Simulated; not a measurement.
C:
```yaml
crystal:
  lattice:
    - [2.58223, 0.00000, 0.00000]
    - [0.00000, 2.58223, 0.00000]
    - [0.00000, 0.00000, 5.96897]
  atoms:
    - { symbol: C, position: [0.00000, 0.00000, 0.75000] }
    - { symbol: C, position: [0.00000, 0.00000, 0.25000] }
    - { symbol: C, position: [0.50000, 0.00000, 0.88792] }
    - { symbol: C, position: [0.50000, 0.00000, 0.11208] }
    - { symbol: C, position: [0.00000, 0.50000, 0.38792] }
    - { symbol: C, position: [0.00000, 0.50000, 0.61208] }
```

This is the PBEsol-relaxed structure. Cartesian axes are those of the cell as given.

Task: All from PBEsol in a plane-wave PAW code, unless another level is named. Estimate the Young's modulus.

Result: 405 GPa.

Task: And the highest zone-centre frequency?

Result: 205.7 meV.

Task: And the elastic constants (relaxed ions, GPa)?

Result: C11 = 732, C12 = 51.9, C13 = 105, C33 = 1170, C44 = 77.1, C66 = 67.4.

Space group P4_2/mmc. The start of the workflow was typed in or built on a structure type; neither database checked (COD, Materials Project) lists it. It is not the phase usual at ambient conditions (space group No. 194, 227). The PBEsol relaxation kept the symmetry of its start; of distortions, only those at the zone centre were tested. As this level gives no gap, shear constants depend on the k-mesh and smearing (Fermi–Dirac, 0.1 eV here).

Potentials: the earlier of the program's two PAW sets. The files were generated under PBE; for other functionals the program regenerates the frozen cores, and for LDA and PBEsol the local potential too.
